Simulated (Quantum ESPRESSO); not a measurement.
**How field gradients follow strain in LiCNO (R3m)**

```
CELL_PARAMETERS angstrom
      1.64399     0.94916     4.76205
     -1.64399     0.94916     4.76205
      0.00000    -1.89832     4.76205
ATOMIC_POSITIONS crystal
  Li 0.00526 0.00526 0.00526
  C  0.49746 0.49746 0.49746
  N  0.41396 0.41396 0.41396
  O  0.58332 0.58332 0.58332
```
Geometry: a computed entry of the Materials Project; it was not checked against measured cells. It is LiCNO in R3m; whether this form has been observed was not checked. Stability against distortions was not tested. Forces on the atoms reach 0.46 eV/Å at this level.

Isotropic strain: all lattice vectors are scaled together, so the volume changes by about three times as much; fractional positions kept.

Method: field gradients by PBE PAW (JTH datasets; density from pw.x of a modified build of Quantum ESPRESSO, gradients reconstructed from it by a script), 25 Ha, k-mesh 8×8×8 through Γ. Values are those of the named site's first atom. Cores are frozen. Against all-electron runs on small test molecules, this scheme's |Vzz| missed by +6 % on Li, +9 % on C, under 1 % on N, −2 to +6 % on O.

Unchanged cell: Vzz C (a.u.) = -0.462, Vzz N (a.u.) = -0.120, Vzz O (a.u.) = 1.158.

Task: How do these values move along the path (lattice scale factor: 0.98, 0.99, 1.01, 1.02)?

Result: 
```json
[
 {"lattice scale factor": "0.98", "Vzz C (a.u.)": "-0.482", "Vzz N (a.u.)": "-0.172", "Vzz O (a.u.)": "1.052"},
 {"lattice scale factor": "0.99", "Vzz C (a.u.)": "-0.472", "Vzz N (a.u.)": "-0.146", "Vzz O (a.u.)": "1.105"},
 {"lattice scale factor": "1", "Vzz C (a.u.)": "-0.462", "Vzz N (a.u.)": "-0.120", "Vzz O (a.u.)": "1.158"},
 {"lattice scale factor": "1.01", "Vzz C (a.u.)": "-0.451", "Vzz N (a.u.)": "-0.093", "Vzz O (a.u.)": "1.210"},
 {"lattice scale factor": "1.02", "Vzz C (a.u.)": "-0.441", "Vzz N (a.u.)": "-0.065", "Vzz O (a.u.)": "1.262"}
]
```
